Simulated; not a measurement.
An input:

Input:
```yaml
crystal:
  lattice:
    - [4.5357346757, 0.0, 0.0]
    - [0.0, 4.5357346757, 0.0]
    - [0.0, 0.0, 2.8030406987]
  atoms:
    - { symbol: V, position: [0.0, 0.0, 0.0], spin: 1.08 }
    - { symbol: V, position: [0.5, 0.5, 0.5], spin: 1.08 }
    - { symbol: O, position: [0.2990168738, 0.2990168738, 0.0], spin: -0.05 }
    - { symbol: O, position: [0.7990168738, 0.2009831262, 0.5], spin: -0.05 }
    - { symbol: O, position: [0.2009831262, 0.7990168738, 0.5], spin: -0.05 }
    - { symbol: O, position: [0.7009831262, 0.7009831262, 0.0], spin: -0.05 }
kpoints:
  mp_grid: { grid: [9, 9, 15] }
  band_path:
    path:
      - [[0.0, 0.0, 0.0], [0.0, 0.5, 0.0], [0.5, 0.5, 0.0], [0.0, 0.0, 0.0], [0.0, 0.0, 0.5], [0.0, 0.5, 0.5], [0.5, 0.5, 0.5], [0.0, 0.0, 0.5]]  # Γ-X-M-Γ-Z-R-A-Z
      - [[0.0, 0.5, 0.0], [0.0, 0.5, 0.5]]  # X-R
      - [[0.5, 0.5, 0.0], [0.5, 0.5, 0.5]]  # M-A
    npoints: 12
basis: { xc_grid: 2 }
hamiltonian:
  xc: pbesol
  pseudopotentials: { kind: paw }
magnetization: { spin_polarized: true }
scf:
  n_extra_bands: 14
  convergence: { dr2_threshold: 0.0000000001 }
  occupations: { method: gaussian, width: 0.05 }
checkpoint: { write: metal.run }
output:
  forces: true
  stress: true
  eigenvalues: true
  cutoff_correction: 700 eV
  dos:
    e_range: [-15.0, 12.0]
    de: 0.05
    nscf_kmesh: { grid: [14, 14, 22] }
    projected: { site_lists: { cell: [O, V] } }
```

Problem. How many symmetry operations and irreducible k-points will the run report?

Solution. 16 operations, 120 of 1215 k-points.

Problem. With a cutoff of 420 eV, how many plane waves at Γ?

Solution. 1113.

It took about 2.3 core-minutes (a rough figure) on shared server cores.

Space group P4_2/mnm (rutile). This is a known high-temperature phase of the composition, computed here at zero pressure and temperature. Symmetry was held in the PBEsol relaxation; whether a distortion lowers the energy is not shown. Magnetic state: ferromagnetic, chosen from 5 collinear starts compared on coarse meshes (ties went to the first, and starts can fall back to one state), not a proven ground state. No Hubbard U is applied. The compound may be a true metal, but semilocal functionals without U, or a wrong spin order, can also close a gap.

Potentials: the later of the program's two PAW sets.

The program is a plane-wave DFT code.
